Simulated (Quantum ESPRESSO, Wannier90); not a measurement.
# Tight-binding from DFT: SiO2 (Cc)

Structure: Materials Project mp-555235, symmetrised, not relaxed again. COD (Crystallography Open Database) has the formula in 34 space groups, this one among them (matched by group alone). Level: PBEsol, no spin polarisation, no spin-orbit coupling; pw.x of Quantum ESPRESSO at 68 Ry with PseudoDojo potentials, 4×4×4 k-points, Wannier90. Density: 8×8×4 mesh, cold smearing 0.01 Ry.

On the energy scale of pw.x, whose zero is arbitrary, the valence-band maximum lies at 0.79 eV.

Input w.win:

```
num_bands = 16
num_wann = 16
exclude_bands = 1-16,33-69
num_iter = 1000
conv_tol = 1.0e-6
conv_window = 4
write_hr = true
write_u_matrices = true
auto_projections = true
begin unit_cell_cart
ang
    2.5223950000   -4.3335200000    0.0000000000
    2.5223950000    4.3335200000    0.0000000000
   -0.2390160000    0.0000000000    8.3166160000
end unit_cell_cart
begin atoms_frac
Si  -0.2206300000  0.3699300000 -0.2882800000
Si   0.3699300000 -0.2206300000  0.2117200000
Si   0.4462100000 -0.2919100000 -0.1625200000
Si  -0.2919100000  0.4462100000  0.3374800000
O    0.4455600000 -0.2104400000  0.0245200000
O   -0.2104400000  0.4455600000 -0.4754800000
O   -0.4148900000 -0.3142900000  0.3144400000
O   -0.3142900000 -0.4148900000 -0.1855600000
O    0.4400100000  0.1136300000  0.2749900000
O    0.1136300000  0.4400100000 -0.2250100000
O   -0.4597500000  0.0109500000 -0.2654500000
O    0.0109500000 -0.4597500000  0.2345500000
end atoms_frac
mp_grid = 4 4 4
begin kpoints
0.0000000000 0.0000000000 0.0000000000
0.0000000000 0.0000000000 0.2500000000
0.0000000000 0.0000000000 0.5000000000
... (61 more lines: the 4x4x4 mesh through Gamma)
end kpoints
```

Input of pw2wannier90.x that gives the overlap and projection files (equivalent; here they were cut from one run over all bands):

```
&inputpp
  outdir = './out'
  prefix = 'pwscf'
  seedname = 'w'
  write_amn = .true.
  write_mmn = .true.
  scdm_proj = .true.
  scdm_entanglement = 'isolated'
/
```

Output w.wout (banner and timings cut):

```
                                    ------
                                    SYSTEM
                                    ------

                              Lattice Vectors (Ang)
                    a_1     2.522395  -4.333520   0.000000
                    a_2     2.522395   4.333520   0.000000
                    a_3    -0.239016   0.000000   8.316616

                   Unit Cell Volume:     181.81535  (Ang^3)

                        Reciprocal-Space Vectors (Ang^-1)
                    b_1     1.245480  -0.724952   0.035795
                    b_2     1.245480   0.724952   0.035795
                    b_3    -0.000000   0.000000   0.755498

 *----------------------------------------------------------------------------*
 |   Site       Fractional Coordinate          Cartesian Coordinate (Ang)     |
 +----------------------------------------------------------------------------+
 | si   1  -0.22063   0.36993  -0.28828   |    0.44550   2.55920  -2.39751    |
 | si   2   0.36993  -0.22063   0.21172   |    0.32599  -2.55920   1.76079    |
 | si   3   0.44621  -0.29191  -0.16252   |    0.42805  -3.19866  -1.35162    |
 | si   4  -0.29191   0.44621   0.33748   |    0.30854   3.19866   2.80669    |
 | o    1   0.44556  -0.21044   0.02452   |    0.58720  -2.84279   0.20392    |
 | o    2  -0.21044   0.44556  -0.47548   |    0.70671   2.84279  -3.95438    |
 | o    3  -0.41489  -0.31429   0.31444   |   -1.91444   0.43595   2.61508    |
 | o    4  -0.31429  -0.41489  -0.18556   |   -1.79493  -0.43595  -1.54323    |
 | o    5   0.44001   0.11363   0.27499   |    1.33077  -1.41437   2.28699    |
 | o    6   0.11363   0.44001  -0.22501   |    1.45028   1.41437  -1.87132    |
 | o    7  -0.45975   0.01095  -0.26545   |   -1.06860   2.03979  -2.20765    |
 | o    8   0.01095  -0.45975   0.23455   |   -1.18811  -2.03979   1.95066    |
 *----------------------------------------------------------------------------*
                                ------------
                                K-POINT GRID
                                ------------

             Grid size =  4 x  4 x  4      Total points =   64

 *---------------------------------- MAIN ------------------------------------*
 |  Number of Wannier Functions               :                16             |
 |  Number of Objective Wannier Functions     :                16             |
 |  Number of input Bloch states              :                16             |
 |  Output verbosity (1=low, 5=high)          :                 1             |
 |  Timing Level (1=low, 5=high)              :                 1             |
 |  Optimisation (0=memory, 3=speed)          :                 3             |
 |  Length Unit                               :               Ang             |
 |  Post-processing setup (write *.nnkp)      :                 F             |
 |  Using Gamma-only branch of algorithms     :                 F             |
 *----------------------------------------------------------------------------*
 *------------------------------- WANNIERISE ---------------------------------*
 |  Total number of iterations                :              1000             |
 |  Number of CG steps before reset           :                 5             |
 |  Trial step length for line search         :             2.000             |
 |  Convergence tolerence                     :         0.100E-05             |
 |  Convergence window                        :                 4             |
 |  Iterations between writing output         :                 1             |
 |  Iterations between backing up to disk     :               100             |
 |  Write r^2_nm to file                      :                 F             |
 |  Write xyz WF centres to file              :                 F             |
 |  Write on-site energies <0n|H|0n> to file  :                 F             |
 |  Use guiding centre to control phases      :                 F             |
 |  Use phases for initial projections        :                 F             |
 *----------------------------------------------------------------------------*
 *-------------------------------- PLOTTING ----------------------------------*
 |  Plotting Hamiltonian in WF basis          :                 T             |
 *----------------------------------------------------------------------------*

       ... (k-mesh section left out)

 Starting a new Wannier90 calculation ...

 Reading overlaps from w.mmn

 Reading projections from w.amn

 *------------------------------- WANNIERISE ---------------------------------*
 +--------------------------------------------------------------------+<-- CONV
 | Iter  Delta Spread     RMS Gradient      Spread (Ang^2)            |<-- CONV
 +--------------------------------------------------------------------+<-- CONV

 ------------------------------------------------------------------------------
 Initial State
  WF centre and spread    1  ( -1.950415,  0.417561,  2.590900 )     1.22419468
  WF centre and spread    2  ( -1.830907, -0.417561, -1.567408 )     1.22419468
  WF centre and spread    3  ( -1.150695, -2.013341,  1.977711 )     1.24366834
  WF centre and spread    4  ( -1.031187,  2.013341, -2.180597 )     1.24366834
  WF centre and spread    5  (  1.351033, -1.487679,  2.291172 )     1.24208242
  WF centre and spread    6  (  1.470541,  1.487679, -1.867136 )     1.24208243
  WF centre and spread    7  (  1.378793, -1.478946,  2.275573 )     1.23351130
  WF centre and spread    8  (  1.498301,  1.478946, -1.882735 )     1.23351130
  WF centre and spread    9  ( -1.993311,  1.507852,  0.210009 )     1.24516901
  WF centre and spread   10  ( -1.873803, -1.507852, -3.948299 )     1.24516901
  WF centre and spread   11  (  0.581151, -2.870514,  0.198391 )     1.20962547
  WF centre and spread   12  (  0.700659,  2.870514, -3.959917 )     1.20962547
  WF centre and spread   13  ( -1.967061,  0.404551,  2.548010 )     1.19721367
  WF centre and spread   14  ( -1.847553, -0.404551, -1.610298 )     1.19721367
  WF centre and spread   15  ( -1.145298, -2.014712,  2.021304 )     1.18009224
  WF centre and spread   16  ( -1.025790,  2.014712, -2.137004 )     1.18009224
  Sum of centres and spreads ( -8.835541, -0.000000, -5.040322 )    19.55111427

      0     0.196E+02     0.0000000000       19.5511142677  <-- CONV
        O_D=      0.0072742 O_OD=      0.6715842 O_TOT=     19.5511143 <-- SPRD
 ------------------------------------------------------------------------------
      1    -0.294E+00     0.4657371517       19.2572902739  <-- CONV
        O_D=      0.0057771 O_OD=      0.3792573 O_TOT=     19.2572903 <-- SPRD
      2    -0.761E-01     0.3527721410       19.1811974931  <-- CONV
        O_D=      0.0062439 O_OD=      0.3026977 O_TOT=     19.1811975 <-- SPRD
      3    -0.323E-01     0.3500404965       19.1488618622  <-- CONV
        O_D=      0.0044389 O_OD=      0.2721671 O_TOT=     19.1488619 <-- SPRD
      4    -0.154E-01     0.2382081882       19.1335040701  <-- CONV
        O_D=      0.0037578 O_OD=      0.2574904 O_TOT=     19.1335041 <-- SPRD
      5    -0.381E-02     0.1243996982       19.1296917299  <-- CONV
        O_D=      0.0035316 O_OD=      0.2539042 O_TOT=     19.1296917 <-- SPRD
       ... (lines left out)
     18    -0.413E-06     0.0010754663       19.1280911821  <-- CONV
        O_D=      0.0034811 O_OD=      0.2523542 O_TOT=     19.1280912 <-- SPRD
     19    -0.219E-06     0.0010099970       19.1280909634  <-- CONV
        O_D=      0.0034811 O_OD=      0.2523540 O_TOT=     19.1280910 <-- SPRD
     20    -0.218E-06     0.0007197433       19.1280907455  <-- CONV
        O_D=      0.0034811 O_OD=      0.2523537 O_TOT=     19.1280907 <-- SPRD
             <<<     Delta < 1.000E-06  over  4 iterations     >>>
             <<< Wannierisation convergence criteria satisfied >>>
 Final State
  WF centre and spread    1  ( -1.949131,  0.418116,  2.592277 )     1.20415406
  WF centre and spread    2  ( -1.829623, -0.418116, -1.566031 )     1.20415406
  WF centre and spread    3  ( -1.153287, -2.014936,  1.977507 )     1.21869226
  WF centre and spread    4  ( -1.033779,  2.014936, -2.180801 )     1.21869226
  WF centre and spread    5  (  1.351820, -1.485235,  2.291057 )     1.21634783
  WF centre and spread    6  (  1.471328,  1.485235, -1.867251 )     1.21634783
  WF centre and spread    7  (  1.377163, -1.478575,  2.275795 )     1.21027096
  WF centre and spread    8  (  1.496671,  1.478575, -1.882513 )     1.21027096
  WF centre and spread    9  ( -1.990333,  1.505452,  0.212034 )     1.21324504
  WF centre and spread   10  ( -1.870825, -1.505452, -3.946274 )     1.21324504
  WF centre and spread   11  (  0.580450, -2.867434,  0.196470 )     1.18043319
  WF centre and spread   12  (  0.699958,  2.867434, -3.961838 )     1.18043319
  WF centre and spread   13  ( -1.965579,  0.407637,  2.548062 )     1.16673707
  WF centre and spread   14  ( -1.846071, -0.407637, -1.610246 )     1.16673707
  WF centre and spread   15  ( -1.148081, -2.013904,  2.019573 )     1.15416496
  WF centre and spread   16  ( -1.028573,  2.013904, -2.138735 )     1.15416496
  Sum of centres and spreads ( -8.837895, -0.000000, -5.040917 )    19.12809075

         Spreads (Ang^2)       Omega I      =    18.872255873
        ================       Omega D      =     0.003481124
                               Omega OD     =     0.252353749
    Final Spread (Ang^2)       Omega Total  =    19.128090746
```
